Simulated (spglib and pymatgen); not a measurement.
# Li(CuP)$_{2}$: a form to analyse

This cell was written in a non-standard basis with a shifted origin.

```cif
data_Cu2LiP2
_chemical_formula_sum 'Cu2 Li1 P2'
_space_group_name_H-M_alt 'P 1'
_space_group_IT_number 1
_cell_length_a 5.46002
_cell_length_b 5.44588
_cell_length_c 5.46002
_cell_angle_alpha 60.086
_cell_angle_beta 138.703
_cell_angle_gamma 90.000
loop_
_space_group_symop_operation_xyz
  'x, y, z'
loop_
_atom_site_label
_atom_site_type_symbol
_atom_site_fract_x
_atom_site_fract_y
_atom_site_fract_z
_atom_site_occupancy
Cu1 Cu 0.11698 0.12442 0.64004 1
Cu2 Cu 0.11698 0.62442 0.64004 1
Li1 Li 0.61698 0.37442 0.64004 1
P1 P 0.61698 0.76176 0.86536 1
P2 P 0.61698 0.98708 0.41472 1
```

Find the space group, the conventional cell and the occupied Wyckoff positions.

Tetragonal, point group 4/mmm, Pearson symbol tI10; the primitive cell holds 5 atoms. Sites, in one of the equivalent choices of origin:

Space group I4/mmm (No. 139); a = b = 3.8508 Å, c = 9.4652 Å, α = β = γ = 90.00°

```csv
atom,site,symmetry,x,y,z
Li,2a,4/mmm,0.0000,0.0000,0.0000
Cu,4d,-4m2,0.0000,0.5000,0.2500
P,4e,4mm,0.0000,0.0000,0.3873
```

Coordinates from mp-7298 of the Materials Project (computed, not measured). Analysis: spglib and pymatgen, 0.01 Å.
